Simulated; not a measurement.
ZnSe (rock salt, Fm-3m) at seven volumes, LDA in a plane-wave PAW code, scaled uniformly. One row is withheld.

```tsv
V (Å³/atom)	P (GPa)
16.115	10.47
16.646	6.37
17.177	?
17.709	-0.02
18.240	-2.49
18.771	-4.58
19.303	-6.34
```

Task: Fit the shown pressures and predict the withheld one.

Result: Third-order Birch–Murnaghan: P = (3/2)B₀(x^(7/2) − x^(5/2))[1 + (3/4)(B′ − 4)(x − 1)] with x = (V₀/V)^(2/3). Least squares on the six rows gives V₀ = 17.705 Å³/atom, B₀ = 89.53 GPa, B′ = 4.61. At V = 17.177, x = 1.0204 and P = 2.91 GPa. The run itself gave 2.90 GPa.

This is a known high-pressure phase of the composition, computed here at zero pressure and temperature. Symmetry was held in the LDA relaxation; whether a distortion lowers the energy is not shown.

Potentials: the earlier of the program's two PAW sets. The files were generated under PBE; for other functionals the program regenerates the frozen cores, and for LDA and PBEsol the local potential too.
